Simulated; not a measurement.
Name crystals whose computed values (the unnamed program at the r²SCAN level (PAW)) fall in these windows: Θ_D (K) 290 to 390; B₀ by P(V) fit (GPa) 59 to 80.



| crystal | Θ_D (K) | B₀ by P(V) fit (GPa) |
|---|---|---|
| GaAs, zinc blende | 350 | 72.3 |
| GaAs, Pa-3 (Ga on 8c, As on 8c) | 358 | 68.1 |
| InP, wurtzite | 302 | 67.9 |
| InP, P6_3mc (In on 2b, P on 2b, In on 2a, P on 2a) | 303 | 68.0 |
| Ge, P6_3/mmc (Ge on 4e, Ge on 4f) | 376 | 70.9 |
Others may fit too.

Built on a structure type that need not be the filed one of that space group: InP, P6_3mc (In on 2b, P on 2b, In on 2a, P on 2a). Not the usual ambient phase: GaAs, Pa-3 (Ga on 8c, As on 8c); InP, wurtzite; InP, P6_3mc (In on 2b, P on 2b, In on 2a, P on 2a); Ge, P6_3/mmc (Ge on 4e, Ge on 4f). All cells were relaxed under the symmetry of their starts (and spin orders); stability against distortions was not tested throughout. Scalar-relativistic: spin–orbit coupling is off unless named, which matters more the heavier the elements.

Potentials: the earlier of the program's two PAW sets. The files were generated under PBE; for other functionals the program regenerates the frozen cores, and for LDA and PBEsol the local potential too.
